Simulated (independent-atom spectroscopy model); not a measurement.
# Photoelectron survey of Li₂CoSnS₄

Material: Li₂CoSnS₄, density 3.138 g/cm³ (from a cell in the Crystallography Open Database). Simulated without chemical shifts from Dirac-Slater cross sections, dipole angular factors and TPP-2M paths; analyser transmission is flat. The TPP-2M gap parameter is set to 0, which shortens the paths if the solid is an insulator. At this photon energy non-dipole terms are ignored and TPP-2M is extrapolated. Listed are full shells bound by more than 14 eV, with kinetic energy above 150 eV and area above 1 % of the strongest (a doublet is listed only if both partners pass the cuts on binding and kinetic energy, and then whole if its stronger partner passes 1 %); Auger lines and the 2s levels of N, O and F are left out, and shallow levels are bands in real solids.

Conditions: photon energy 5414.7 eV, 45° between source and analyser.

```csv
binding energy (eV),assignment,relative intensity
23.9,Sn 4d5/2,1.4
24.9,Sn 4d3/2,1.0
58.9,Co 3p3/2,1.5
59.9,Co 3p1/2,0.81
83.6,Sn 4p,7.0
101.0,Co 3s,2.2
137.1,Sn 4s,2.9
162.5,S 2p3/2,2.8
163.6,S 2p1/2,1.5
230.9,S 2s,10.1
484.9,Sn 3d5/2,10.1
493.2,Sn 3d3/2,7.2
714.6,Sn 3p3/2,22.8
756.5,Sn 3p1/2,12.7
778.1,Co 2p3/2,10.7
793.2,Co 2p1/2,5.7
884.7,Sn 3s,12.1
925.1,Co 2s,12.9
2472.0,S 1s,100.0
3929.0,Sn 2p3/2,63.9
4156.0,Sn 2p1/2,31.6
4465.0,Sn 2s,15.6
```

**Question.** How do the shares of the listed intensity compare with the atomic fractions?

**Answer.** Sn: 55.9 % of the intensity, 12.5 % of the atoms; S: 34.0 % of the intensity, 50.0 % of the atoms; Co: 10.1 % of the intensity, 12.5 % of the atoms. Subshell cross sections and mean free paths differ from peak to peak. No peak is listed for Li (not excited, outside the range or under the cut).
